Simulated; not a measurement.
## MoS2 with Al replacing Mo: do the settings matter for the field gradients?

Cell: a supercell of MoS2 (space group P6_3/mmc) built from an entry of the Crystallography Open Database (COD), with all atoms left at the host's positions.

```cif
data_AlMo7S16
_symmetry_space_group_name_H-M 'P-6m2'
_symmetry_Int_Tables_number 187
_cell_length_a 6.3380
_cell_length_b 6.3380
_cell_length_c 12.3240
_cell_angle_alpha 90.000
_cell_angle_beta 90.000
_cell_angle_gamma 120.000
loop_
_atom_site_label
_atom_site_type_symbol
_atom_site_symmetry_multiplicity
_atom_site_Wyckoff_symbol
_atom_site_fract_x
_atom_site_fract_y
_atom_site_fract_z
Al Al 1 a 0.0000 0.0000 0.0000
Mo2 Mo 3 j 0.0000 0.5000 0.0000
Mo5 Mo 3 k 0.1667 0.8333 0.5000
Mo8 Mo 1 f 0.6667 0.3333 0.5000
S9 S 2 g 0.0000 0.0000 0.3730
S10 S 6 n 0.0000 0.5000 0.3730
S13 S 6 n 0.1667 0.8333 0.8730
S16 S 2 i 0.6667 0.3333 0.8730
```

One atom of each set is listed.

Reference run. All values are calculated (DFT, PBE, plane waves and PAW, scalar-relativistic, 420 eV cutoff, Γ-centred 4×4×2 k-points, Fermi–Dirac smearing 0.01 eV, cell charge -1), not measured.

**Question.** The input is changed as follows: `scf.occupations.width`: 0.01 → 0.2; `total_charge`: -1 → 0. What happens to V_zz (10²¹ V/m²) and η?

**Answer.** 

```
site  V_zz reference  η reference  V_zz changed  η changed
  Al           -1.45         0.00         -1.60       0.00
 Mo2           -9.88         0.47         -9.78       0.20
 Mo5           -7.72         0.00         -7.45       0.01
 Mo8           -7.61         0.00         -7.39       0.00
  S9           -5.33         0.00         -5.15       0.00
 S10           -5.23         0.01         -5.06       0.00
 S13           -4.51         0.77         -3.75       0.70
 S16           -5.36         0.00         -5.59       0.00
```

The largest change of V_zz is on S13, from -4.51 to -3.75. In per cent, |V_zz| changes by -4 to -1 on Mo, -17 to +4 on S (all sites that start above 2). Where |V_zz| stays above 0.1, η moves most on Mo2, from 0.47 to 0.20. The changed cell is neutral, so it isn't the same charge state. It has an odd number of electrons and no spin polarisation, so the extra carrier is shared by both spins and spread out, where a real one carries spin and can localise. SCF iterations: 12 and 10. In the changed run the smearing of 0.20 eV is wide against a gap of 0.0 eV, so its values aren't converged ones.

On the reference run: The run isn't spin-polarised, and a state with spin may lie lower. The defect repeats with the cell of 24 atoms, so it feels its images: sites between two images don't show the values beside a lone defect, and zeros or small values of η there can come from the images' arrangement. Mo and S carry a gradient in the pure host already, so the values there aren't the defect's effect alone. A uniform background compensates the cell's charge. The defect cell has no gap above 0.1 eV on its mesh, so the values can hang on the smearing and the k-mesh. Without spin–orbit coupling (the program notes it for Mo) the gradients can shift by some per cent, and by up to a factor of two, as the program warns. The neighbours have not yet relaxed around the defect (largest force 0.48 eV/Å), so a real crystal will differ.

Run times: of two timed runs behind this (inputs of 24 atoms), the shorter took 46 s of wall time and the longer 54 s, on one thread of Intel Xeon Platinum 8259CL (Skylake/Cascade Lake). Launch command: `dft run input.yaml --threads 1 --pin off --max-ram 3072MiB --backend cpu --events-out ev --progress --plain --runs-dir out`. The machines were shared with other jobs. The program was a development build.
